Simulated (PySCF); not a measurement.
# Data sheet of C5H9F (SMILES C[C@@H]1C(F)[C@H]1C)

```csv
quantity,value,level,conditions
dipole moment,1.60 D,"PBE/def2-TZVP, PySCF",[1]
dipole moment,1.75 D,"ωB97X/def2-TZVP, PySCF",[1]
highest occupied level,-6.33 eV,"PBE/def2-TZVP, PySCF",[1]
highest occupied level,-10.16 eV,"ωB97X/def2-TZVP, PySCF",[1]
mean static polarisability,61.6 bohr³,"PBE/def2-TZVP, PySCF",[1]
mean static polarisability,59.0 bohr³,"ωB97X/def2-TZVP, PySCF",[1]
orbital gap,6.92 eV,"PBE/def2-TZVP, PySCF",[1]
orbital gap,13.56 eV,"ωB97X/def2-TZVP, PySCF",[1]
```

[1] gas phase, geometry B3LYP-D3(BJ)/def2-SVP.

Levels differ between rows, so values are not all on one footing.
